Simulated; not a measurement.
AlBiN2:
```yaml
crystal:
  lattice:
    - [3.28012, 0.00000, 0.00000]
    - [-1.64006, 2.84067, 0.00000]
    - [0.00000, 0.00000, 6.50447]
  atoms:
    - { symbol: Bi, position: [0.33333, 0.66667, 0.99404] }
    - { symbol: N, position: [0.33333, 0.66667, 0.45520] }
    - { symbol: Al, position: [0.66667, 0.33333, 0.50827] }
    - { symbol: N, position: [0.66667, 0.33333, 0.81249] }
```

Relaxed with PBEsol. Special points in fractions of this cell's reciprocal vectors: Γ (0.000, 0.000, 0.000); M (0.500, 0.000, 0.000); K (0.333, 0.333, 0.000); A (0.000, 0.000, 0.500); L (0.500, 0.000, 0.500); H (0.333, 0.333, 0.500).

Question: List the band energies nearest the Fermi level at these points for PBEsol with spin–orbit coupling in a plane-wave PAW code.

Answer: In eV from the Fermi level; about four levels below and three above (degenerate sets whole), none deeper than 8.9 eV; points with the same levels are listed once.

```tsv
k	below	above
Γ	-1.24 -1.24 -1.22 -1.22	1.68 1.68 4.08 4.08
M	-1.91 -1.91 -0.67 -0.67	0.50 0.50 2.99 2.99
K	-3.73 -3.59 -3.58 -0.03	0.17 0.30 0.56
A	-1.25 -1.25 -0.46 -0.46	0.56 0.56 4.03 4.03
L	-1.30 -1.30 -0.17 -0.17	3.66 3.66 4.56 4.56
H	-2.72 -2.71 -1.03 -1.03	0.59 1.05 1.06
```

Space group P3m1. The start of the workflow was typed in or built on a structure type; neither database checked (COD, Materials Project) lists it. Its standing as an ambient phase is unchecked. The cell was relaxed with PBEsol under the symmetry of its start; its stability against distortions is not shown here. The volume moved by 20 % from the start of the relaxation.

Potentials: the earlier of the program's two PAW sets. The files were generated under PBE; for other functionals the program regenerates the frozen cores, and for LDA and PBEsol the local potential too.
